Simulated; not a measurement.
Relaxed candidate structures of ZnAu:

A. I4₁/amd, origin choice 1 (No. 141), tI8; a = b = 3.872 Å, c = 8.657 Å, α = β = γ = 90.00°; Au 4a (0.000, 0.000, 0.000); Zn 4b (0.000, 0.000, 0.500)

B. P4₂/mnm (No. 136), tP8; a = b = 8.268 Å, c = 2.746 Å, α = β = γ = 90.00°; Zn 4f (0.384, 0.384, 0.000); Au 4g (0.193, 0.193, 0.500)

C. Fd-3m, origin choice 1 (No. 227), cF16, AFLOW prototype AB_cF16_227_a_b (B32, as in NaTl); a = 6.421 Å, b = 6.421 Å, c = 6.421 Å, α = 90.00°, β = 90.00°, γ = 90.00°; Au 8b (0.500, 0.500, 0.500); Zn 8a (0.000, 0.000, 0.000)

D. C2/m (No. 12), mS4; a = 6.123 Å, b = 4.550 Å, c = 2.774 Å, α = γ = 90.00°, β = 111.68°; Au 2b (0.000, 0.500, 0.000); Zn 2c (0.500, 0.500, 0.500)

Task: Order them by energy per atom (lowest first) at the level PBE (plane waves to 420 eV, PAW, scalar-relativistic).

Result: A (reference), D (+0.07 eV/atom), C (+0.11 eV/atom), B (+0.22 eV/atom)

Probably no minimum, since a slightly shaken restart fell lower: Fd-3m, cF16, AFLOW prototype AB_cF16_227_a_b (B32, as in NaTl) (by 0.11 eV/atom, to I4₁/amd). Each run could gain symmetry but not lose that of its start, so entries can be saddle points. All of these are generated cells (placed on structure types, drawn at random, substituted or restacked) that were not matched to a known phase here. Energies are at zero temperature and pressure, without zero-point motion. No spin polarisation in the result.
